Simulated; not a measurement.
BeTe (zinc blende, F-43m), a = b = c = 5.554 Å, α = β = γ = 90.00°; the cell used has 2 atoms.

Relaxed with LDA.

**Question.** Decompose the optical modes at the zone centre into irreducible representations, and say which are infrared and Raman allowed.

**Answer.** Point group -43m: Γ_opt = T2. Infrared: T2. Raman: T2.

**Question.** Assign frequencies (DFPT, DFT-LDA with PAW potentials; without the LO–TO term).

**Answer.** T2 481 cm⁻¹.

The cell was relaxed with LDA under the symmetry of its start. Spin–orbit coupling is left out wherever it is not named.

Potentials: the earlier of the program's two PAW sets. The files were generated under PBE; for other functionals the program regenerates the frozen cores, and for LDA and PBEsol the local potential too.
